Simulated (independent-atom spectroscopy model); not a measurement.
# X-ray reflectivity of TiN / Be / SiO₂

Simulated: specular X-ray reflectivity by Parratt recursion with Névot-Croce roughness and Henke factors; no beam divergence or background; θ is the grazing angle of incidence, not 2θ. Photon energy 17479.3 eV; layers from the top.

```tsv
layer	density (g/cm³)	thickness (nm)	roughness of its top (nm)
TiN	4.53	16.5	0.67
Be	1.81	40.6	0.42
SiO₂	2.2	substrate	0.39
```

(θ (°), log₁₀ R): (0.060, -0.01), (0.070, -0.01), (0.080, -0.01), (0.090, -0.01), (0.100, -0.02), (0.110, -0.05), (0.120, -0.06), (0.130, -0.12), (0.140, -0.21), (0.150, -0.33), (0.160, -0.67), (0.170, -1.21), (0.180, -1.81), (0.190, -2.50), (0.200, -1.62), (0.210, -1.50), (0.220, -1.55), (0.230, -1.52), (0.240, -1.60), (0.250, -1.91), (0.260, -2.30), (0.270, -2.56), (0.280, -3.34), (0.290, -3.19), (0.300, -2.59), (0.310, -2.53), (0.320, -2.47), (0.330, -2.32), (0.340, -2.35), (0.350, -2.58), (0.360, -2.79), (0.370, -2.91), (0.380, -3.31), (0.390, -4.76), (0.400, -3.86), (0.410, -3.61), (0.420, -3.41), (0.430, -3.08), (0.440, -2.98), (0.450, -3.09), (0.460, -3.21), (0.470, -3.21), (0.480, -3.36), (0.490, -3.84), (0.500, -4.57), (0.510, -4.82), (0.520, -5.26), (0.530, -4.09), (0.540, -3.72), (0.550, -3.70), (0.560, -3.75), (0.570, -3.64), (0.580, -3.62), (0.590, -3.84), (0.600, -4.20), (0.610, -4.38), (0.620, -4.66), (0.630, -5.61), (0.640, -4.89), (0.650, -4.60)

The reflectivity stays below one half from 0.15° on. Away from its ends the grid shows 7 minima deeper than 0.02 in log₁₀ R, and log₁₀ R is -4.6 at 0.65°. Above the critical angle this step would barely resolve the fastest fringes.
